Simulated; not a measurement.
Settings compared: MnSnF6

Input:

```yaml
crystal:
  lattice:
    - [2.637135, 4.737605, -0.10603]
    - [-2.776376, 4.817996, 0.038152]
    - [-0.079166, -3.219334, 4.719629]
  atoms:
    - { symbol: Sn, position: [0.968111, 0.011971, 0.996713] }
    - { symbol: Mn, position: [0.540332, 0.508275, 0.518082], spin: 4.4 }
    - { symbol: F, position: [0.456481, 0.777278, 0.259784] }
    - { symbol: F, position: [0.044295, 0.388424, 0.248824] }
    - { symbol: F, position: [0.777825, 0.036112, 0.233025] }
    - { symbol: F, position: [0.604943, 0.192309, 0.765555] }
    - { symbol: F, position: [0.011573, 0.548929, 0.729501] }
    - { symbol: F, position: [0.168345, 0.989237, 0.709574] }
kpoints:
  mp_grid: { grid: [4, 4, 4], shift: [0.5, 0.5, 0.5] }
magnetization:
  spin_polarized: true
scf:
  occupations: { method: fermi_dirac }
hamiltonian:
  pseudopotentials: { kind: paw }
  xc: r2scan
basis:
  ecutwfc: 500
output:
  forces: true
  stress: true
  eigenvalues: true
  write_density: true
  write_potential: true
  elf: true
  volumetric_format: npy
```

Launch command:

```bash
dft run input.yaml --threads 1 --pin off --max-ram 2560MiB --backend cpu --events-out ev --progress --plain --runs-dir out
```

Origin of the cell: a strained cell with displaced atoms, so it need not be a known compound.

The smearing width isn't typed, so it takes its default of 0.1 eV.

Output of this run (shortened):

```
Pseudopotentials: kind: paw
Pseudopotential: Sn, paw, valence charge 14, recommended cutoff 500 eV (meta_gga), Sn.paw
Pseudopotential: Mn, paw, valence charge 15, recommended cutoff 500 eV (meta_gga), Mn.paw
Pseudopotential: F, paw, valence charge 7, recommended cutoff 500 eV (meta_gga), F.paw
Functional definition: r2SCAN
  exchange = r2scan_x(k0 = k0, k1 = k1, a1 = a1)
  correlation = r2scan_c
Crystal: 8 atoms, lattice volume = 121.367 Å³
Basis set: ecut = 500 eV, 3079 PW (Γ), exchange–correlation on 160×180×180 points (64 copies of the dense FFT grid, shifted against one another)
Bands: 46, of which v1, the nominal top of the filled ones, is band 36 counted from 1 (35 counted from 0)
Symmetry: 1 space group operations
[… 13 lines left out …]
Initial density: superposition of atomic densities (chi_scale 0.1, normalization cell, long waves kept (reshape's long-wave potential 0.13 eV rms))
Starting moments: Σ|m| = 4.4 μB on 1 of 8 sites
Functional: x = r2scan, c = r2scan; τ floored in thin density (d = 2e-4 eV/Å³)
SCF iter   1: F=—  HF=-14810.065331 eV  Δρ=1.40e-1  dr2=7.90e1  dr2_τ=1.84e-1  dr2_m=3.57e-1  M=4.062 μB ∫|m|=4.062 μB  defer=4
SCF iter   2: F=—  HF=-14803.506235 eV  Δρ=6.49e-2  dr2=8.32e0  dr2_τ=1.79e-1  dr2_m=1.17e0  M=4.996 μB ∫|m|=5.016 μB  defer=155  κ⁻¹=1.0e0(r=1)
SCF iter   3: F=—  HF=-14801.689218 eV  Δρ=2.20e-2  dr2=1.80e0  dr2_τ=2.29e-2  dr2_m=3.94e-2  M=5.000 μB ∫|m|=5.053 μB  defer=157  κ⁻¹=8.6e-2(r=2)
SCF iter   4: F=—  HF=-14801.988132 eV  Δρ=1.33e-2  dr2=6.48e-1  dr2_τ=7.44e-3  dr2_m=5.66e-3  M=5.000 μB ∫|m|=5.045 μB  defer=151  κ⁻¹=4.3e-3(r=3)
SCF iter   5: F=—  HF=-14802.407817 eV  Δρ=5.72e-3  dr2=7.82e-2  dr2_τ=1.85e-3  dr2_m=1.08e-3  M=5.000 μB ∫|m|=5.027 μB  defer=153  κ⁻¹=6.0e-4(r=4)
[… 4 lines left out …]
SCF iter  10: F=—  HF=-14802.543803 eV  Δρ=1.73e-4  dr2=9.08e-5  dr2_τ=1.88e-6  dr2_m=8.21e-8  M=5.000 μB ∫|m|=5.014 μB  defer=151  κ⁻¹=1.2e-3(r=4)
SCF iter  11: F=—  HF=-14802.543927 eV  Δρ=4.34e-5  dr2=1.30e-5  dr2_τ=1.08e-7  dr2_m=3.16e-8  M=5.000 μB ∫|m|=5.014 μB  defer=151  κ⁻¹=1.2e-4(r=5)
SCF iter  12: F=—  HF=-14802.543929 eV  Δρ=1.89e-5  dr2=1.89e-6  dr2_τ=2.60e-8  dr2_m=3.40e-8  M=5.000 μB ∫|m|=5.014 μB  defer=151  κ⁻¹=3.0e-5(r=6)
SCF iter  13: F=—  HF=-14802.543930 eV  Δρ=1.11e-5  dr2=3.49e-7  dr2_τ=9.27e-9  dr2_m=1.47e-9  M=5.000 μB ∫|m|=5.014 μB  defer=151  κ⁻¹=1.0e-5(r=7)
SCF iter  14: F=-14802.543930 eV  HF=-14802.543930 eV  Δρ=4.51e-6  dr2=7.28e-8  dr2_τ=1.25e-9  dr2_m=3.46e-10  M=5.000 μB ∫|m|=5.014 μB
SCF 1 converged in 14 iterations: F = -14802.543930 eV  dr2 = 7.28e-8
this state was not tested for a lower state beside it, because the mixer in use, unlike msr1, does not test its closes by its own steps (another_mixer; see scf.mixing.algorithm and scf.lower_state_search)
SCF converged after 14 iterations
Magnetization: 5.0000 μB (38.0000 up, 33.0000 down)
Absolute magnetization: 5.0133 μB (∫|ρ↑−ρ↓|, with the PAW one-centre terms)
Spin contamination: 0.0061 ħ² per cell (⟨S²⟩ above its minimum at these occupations)
Per-site moments (μB) at R_I (Å): [(0.000559, 0.735447), (4.438461, 0.940210), (0.021198, 0.939617), (0.005833, 0.828661), (0.011606, 0.827738), (0.005781, 0.735447), (0.022221, 0.924599), (0.010523, 0.957115)]
Free energy (F): -14802.543930 eV
Harris-Foulkes:  -14802.543930 eV  (|F-HF|=7.15e-8)
Internal energy: -14802.543930 eV  (E = F + TS)
E sigma→0 (E₀):  -14802.543930 eV
Entropy (-TS):   -0.000000 eV (-0.000 meV/atom)
Fermi energy:    3.347324 eV
--- Per-component energies (eV) ---
  E_band       = -880.576261
  E_kinetic    = 1719.231231
  E_local      = -7308.518618  (includes V_loc(G=0)·N_el)
  E_nonlocal   = 665.059761
  E_hartree    = 3024.905774
  E_xc         = -945.573331
  E_vxc        = -944.578331  (∫ρ·V_xc dr)
  E_paw        = -6710.373276  (= ΣΔE_a)
  E_vpaw       = -1130.542546  (= ΣTr[D̂ρ^β])
  E_aug_tail   = 0.006265  (compensation charges beyond the density's cutoff)
  E_vtau       = 68.953844  (kinetic-family band-sum trace: ∫τ·v_τ [+ j·A + Jᵃ·Aᵃ] dr)
  E_ewald      = -5247.545663
  E_core_change = 0.263928  (= ΣΔE_core)
[… 7 lines left out …]
  atom   4  F      1.054943     0.138672    -0.578700
  atom   5  F     -0.511857     0.879311    -0.576695
  atom   6  F     -3.748909     0.325249    -2.907955
  atom   7  F     -2.571436    -0.103253     1.283225
  atom   8  F      0.954490    -1.830504     1.374025
  max |Σ_I F_I| component: 9.70e-5 eV/Å
--- Stress (GPa, compression-positive) ---
      -10.205841       0.045254       7.672725
        0.045243     -15.722720       1.379956
        7.672724       1.379957      -5.847679
  P = ⅓ Tr σ = -10.5921 GPa (-105.921 kbar)
```

The same input was run again with these changes:

1. `scf.eigensolver.kind` default → davidson; `basis.precision` default → f64; `hamiltonian.xc` r2scan → rpbe
2. `hamiltonian.hubbard` default → { sites: [{ species: Mn, l: d, u_eff: 5.0 }], double_counting: fll }
3. `scf.n_extra_bands` default → 16; `hamiltonian.pseudopotentials` { kind: paw } → { kind: nc, accuracy: standard }; `scf.algorithm` default → density_mixing
4. `scf.initial_density.chi_scale` default → 0.1

```tsv
run	end	SCF iterations	P (GPa)	max force component (eV/Å)	moment (μB)	ΔE(σ→0) (meV/atom)
base	converged	14	-10.59	6.441	5.00	0
1	converged	14	-2.94	6.679	5.00	–
2	converged	16	-10.12	6.491	5.00	–
3	converged	15	-10.04	7.249	5.00	–
4	converged	14	-10.59	6.441	5.00	0.00
```

Energies are compared only where functional, datasets, charge and starting cell are the same.

Caveats of the base run: one start, so the magnetic state may not be the lowest; the given cell is far from equilibrium, with atoms too close or a volume far off.

Run 1: forces of this functional can be a tenth off on datasets made under PBE.
Run 3: the cutoff lies below the datasets' advice; the norm-conserving files were made for PBE, not for this functional.

Time of the base run: 70 s on 1 thread of Intel(R) Xeon(R) 6975P-C (Granite Rapids), on a shared host, peak memory 0.98 GiB, from the program's own first density.
